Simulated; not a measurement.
A plane-wave DFT run (scalar-relativistic PAW potentials unless the input names others): input and command.

```yaml
crystal:
  lattice:
    - [5.6974625863, 0.0, 0.0]
    - [0.0, 5.6974625863, 0.0]
    - [0.0, 0.0, 3.4650431338]
  atoms:
    - { symbol: K, position: [0.0, 0.5, 0.5] }
    - { symbol: K, position: [0.5, 0.0, 0.5] }
    - { symbol: Pd, position: [0.0, 0.0, 0.0] }
basis:
  ecutwfc: 420
kpoints:
  mp_grid: { grid: [8, 8, 12] }
hamiltonian:
  xc: pbe
  pseudopotentials: { kind: nc }
scf:
  occupations: { method: gaussian, width: 0.1 }
  max_iter: 50
output:
  forces: true
  eigenvalues: true
  stress: true
magnetization:
  spin_polarized: true
  spin_orbit: true
```

```bash
dft run input.yaml --threads 1 --pin off --max-ram 1331MiB --backend cpu --events-out ev --progress --plain --runs-dir out
```

Q: Will this input run?

A: The program refuses it, because of spin-orbit coupling on scalar files and without noncollinear: true (magnetization: not typed → {"spin_polarized": true, "spin_orbit": true}; hamiltonian.pseudopotentials: not typed → {"kind": "nc"}). Without those keys it is accepted.

Abridged log:
```
Error: 2 input errors — fix all and re-run
  1. inconsistent input (magnetization.spin_orbit, magnetization.noncollinear): true requires noncollinear: true — spin–orbit coupling acts on 2-spinor wavefunctions; set both flags
  2. inconsistent input (magnetization.spin_orbit, hamiltonian.pseudopotentials.kind): true requires a fully-relativistic hamiltonian.pseudopotentials.kind (nc_fr or paw_fr), or kind: all_electron without datasets and paw, which then solves Dirac's equation on LAPW. paw_fr resolves this project's PAW files (source: dft) by j as it reads them
```